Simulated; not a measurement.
A starting guess for SiW2:

```yaml
crystal:
  lattice:
    - [4.17650, 0.00000, 0.00000]
    - [0.00000, 4.17650, 0.00000]
    - [0.00000, 0.00000, 6.37270]
  atoms:
    - { symbol: W, position: [0.00000, 0.00000, 0.00000] }
    - { symbol: W, position: [0.50000, 0.50000, 0.00000] }
    - { symbol: W, position: [0.50000, 0.00000, 0.27000] }
    - { symbol: W, position: [0.00000, 0.50000, 0.73000] }
    - { symbol: Si, position: [0.50000, 0.00000, 0.70000] }
    - { symbol: Si, position: [0.00000, 0.50000, 0.30000] }
```

**Question.** What pressure and largest force component does DFT-PBE with PAW potentials find here?

**Answer.** -13.9 GPa and 0.29 eV/Å.

**Question.** Cell and atoms are relaxed under the start's symmetry. What changes?

**Answer.** The volume shrinks by 17.0 % and the energy changes by -339 meV/atom; space group P4/nmm. Structure at the end of this first relaxation, on a coarse k-mesh:
```yaml
crystal:
  lattice:
    - [3.69941, 0.00000, 0.00000]
    - [0.00000, 3.69941, 0.00000]
    - [0.00000, 0.00000, 6.74223]
  atoms:
    - { symbol: W, position: [0.00000, 0.00000, 0.00000] }
    - { symbol: W, position: [0.50000, 0.50000, 0.00000] }
    - { symbol: W, position: [0.50000, 0.00000, 0.34020] }
    - { symbol: W, position: [0.00000, 0.50000, 0.65980] }
    - { symbol: Si, position: [0.50000, 0.00000, 0.71412] }
    - { symbol: Si, position: [0.00000, 0.50000, 0.28588] }
```

The cell is a constructed one: a structure type filled with these elements; neither database checked (COD, Materials Project) lists it. Its standing as an ambient phase is unchecked. The PBE relaxation kept the symmetry of its start; its stability against distortions is not shown here. The run is not spin-polarised. Scalar-relativistic: spin–orbit coupling is off unless named, which matters more the heavier the elements.

Potentials: the later of the program's two PAW sets.
